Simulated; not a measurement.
In DFT-LDA with PAW potentials, WO3 in the hexagonal phase (P6/mmm; W on 3f, O on 6l, O on 3g) relaxes to a = 7.347 Å, c = 3.777 Å. W has 6 nearest neighbours from 1.89 Å (octahedral); O on 6l has 2 nearest neighbours from 1.89 Å (bent); O on 3g has 2 nearest neighbours from 1.89 Å (linear). Its formation energy from the elements is -2.22 eV/atom, with no fitted shifts.

The Kohn–Sham gap is 0.59 eV (indirect). The valence maximum lies at A and the conduction minimum at Γ. The electron mass is 0.15, 0.32, 0.32 mₑ (principal values).

The bulk modulus is 192 GPa. The relaxed-ion elastic constants in GPa are C11 = 405, C12 = 96.0, C13 = 34.1, C33 = 627, C44 = 60.8. The elastic constants imply a Debye temperature near 578 K. Perturbation theory gives ε∞ = 7.32 (xx = yy), 8.43 (zz). Born charges are W +12.14, O -4.31 to -3.91 e. The phonon dispersion is unstable, down to 279i cm⁻¹. Without the LO–TO term the highest mode at Γ lies at 993 cm⁻¹.

The workflow started from a Materials Project entry (that database holds measured and hypothetical structures alike); the Crystallography Open Database files this formula in space group No. 191, but the cells were not matched. Its standing as an ambient phase is unchecked. The LDA relaxation kept the symmetry of its start. No spin polarisation was allowed. No Hubbard U is applied. The references are the lowest solids computed at this level, not always the standard phases (solids in place of the gases). Spin–orbit coupling is left out wherever it is not named.

Potentials: the later of the program's two PAW sets.
